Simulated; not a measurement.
MnSe:
```
CELL_PARAMETERS angstrom
      4.15606     0.00000     0.00000
      0.00000     4.15606     0.00000
      0.00000     0.00000     5.77304
ATOMIC_POSITIONS crystal
  Mn 0.00000 0.00000 0.00000
  Se 0.00000 0.50000 0.25000
  Mn 0.50000 0.50000 0.50000
  Se 0.50000 0.00000 0.75000
```
Starting moments (μB, in the order of the atoms Mn Se Mn Se): 4.6 0.0 -4.6 0.0.

Relaxed with r²SCAN. Special points in fractions of this cell's reciprocal vectors: Γ (0.000, 0.000, 0.000); X (0.000, 0.500, 0.000); M (0.500, 0.500, 0.000); Z (0.000, 0.000, 0.500); R (0.000, 0.500, 0.500); A (0.500, 0.500, 0.500).

Task: List the band energies nearest the valence-band maximum at these points for r²SCAN in a plane-wave PAW code.

Result: In eV from the valence-band maximum; about four levels below and three above (degenerate sets whole), none deeper than 8.9 eV; points with the same levels are listed once.

```
k                          below           above
---  ---------------------------  --------------
Γ ↑      -2.20 -0.44 -0.02 -0.02  2.43 2.88 3.00
X ↑      -1.54 -1.36 -0.99 -0.30  2.85 3.02 3.13
M ↑      -1.91 -1.64 -1.64 -1.20  2.26 2.26 2.51
Z ↑  -2.14 -2.14 -0.80 0.00 0.00  2.81 3.00 3.47
R ↑      -1.35 -1.08 -0.20 -0.11  2.87 2.98 3.00
A ↑      -2.00 -2.00 -1.91 -1.44  2.54 2.54 2.96
```

Space group I-4m2 (nearly zinc blende). The workflow started from an entry of the Crystallography Open Database (COD), which files this formula under 3 space groups. Its standing as an ambient phase is unchecked. The cell lies within 0.15 Å of space group F-43m (zinc blende), so the lower symmetry may be a remainder of the relaxation or due to the spin order. Symmetry was held in the r²SCAN relaxation, as lowered by the spin order; its stability against distortions is not shown here. Magnetic state: antiferromagnetic, chosen from 3 collinear starts compared on coarse meshes (ties went to the first, and starts can fall back to one state), not a proven ground state. Other orbital occupations within this spin state were not tried. No Hubbard U is applied. Point labels and valley counts follow the cell and symmetry of the run, lower than the named group. Scalar-relativistic: spin–orbit coupling is off unless named, which matters more the heavier the elements.

Potentials: the later of the program's two PAW sets.
